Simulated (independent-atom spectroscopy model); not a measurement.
Ion backscattering of Mn₃Nb₆O₁₁

Material: Mn₃Nb₆O₁₁, density 6.002 g/cm³ (from a DFT-relaxed cell). Calculated for a thin film: kinematic factor at the mean atomic weight, Rutherford cross section in the laboratory frame with L'Ecuyer screening, area = atoms × cross section. Energy loss, isotope splitting and nuclear resonances are left out, resolution is ideal, and atoms about as light as the ion give no peak.

Input settings:

```yaml
task: "rbs"
elements: ["Mn", "Nb", "O"]
counts: [3, 6, 11]
density: 6.002   # g/cm^3
ion: "He"
ion_energy: 2.0   # MeV
scattering_angle: 120   # deg
```

Conditions: 2 MeV ⁴He ions, scattering angle 120°.

| energy (keV) | assignment | relative intensity | kinematic factor | cross section (b/sr) |
| --- | --- | --- | --- | --- |
| 927 | O | 6.5 | 0.4635 | 0.137 |
| 1607 | Mn | 18.6 | 0.8033 | 1.43 |
| 1757 | Nb | 100.0 | 0.8787 | 3.84 |

Problem. How do the shares of the listed intensity compare with the atomic fractions?

Solution. Nb: 79.9 % of the intensity, 30.0 % of the atoms; Mn: 14.9 % of the intensity, 15.0 % of the atoms; O: 5.2 % of the intensity, 55.0 % of the atoms. The Rutherford cross section grows roughly as Z².
